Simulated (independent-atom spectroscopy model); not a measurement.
## X-ray reflectivity of MgF₂ / TiSi₂ / Si

Simulated: specular X-ray reflectivity by Parratt recursion with Névot-Croce roughness and Henke factors; no beam divergence or background; θ is the grazing angle of incidence, not 2θ. Photon energy 6930.3 eV; layers from the top.

```tsv
layer	density (g/cm³)	thickness (nm)	roughness of its top (nm)
MgF₂	2.8	42.7	0.18
TiSi₂	3.51	9.27	0.51
Si	2.33	substrate	0.68
```

| θ (°) | log₁₀ R |
| --- | --- |
| 0.07 | 0.00 |
| 0.09 | 0.00 |
| 0.11 | 0.00 |
| 0.13 | -0.01 |
| 0.15 | -0.01 |
| 0.17 | -0.01 |
| 0.19 | -0.01 |
| 0.21 | -0.01 |
| 0.23 | -0.02 |
| 0.25 | -0.02 |
| 0.27 | -0.04 |
| 0.29 | -0.55 |
| 0.31 | -0.43 |
| 0.33 | -0.88 |
| 0.35 | -1.53 |
| 0.37 | -0.89 |
| 0.39 | -1.16 |
| 0.41 | -2.69 |
| 0.43 | -1.64 |
| 0.45 | -1.40 |
| 0.47 | -1.69 |
| 0.49 | -2.56 |
| 0.51 | -2.25 |
| 0.53 | -1.94 |
| 0.55 | -2.07 |
| 0.57 | -2.45 |
| 0.59 | -2.54 |
| 0.61 | -2.42 |
| 0.63 | -2.52 |
| 0.65 | -2.72 |
| 0.67 | -2.63 |
| 0.69 | -2.52 |
| 0.71 | -2.66 |
| 0.73 | -3.11 |
| 0.75 | -3.13 |
| 0.77 | -2.72 |
| 0.79 | -2.63 |
| 0.81 | -2.86 |
| 0.83 | -3.53 |
| 0.85 | -3.40 |

The reflectivity stays below one half from 0.29° on. Away from its ends the grid shows 8 minima deeper than 0.02 in log₁₀ R, and log₁₀ R is -3.4 at 0.85°.
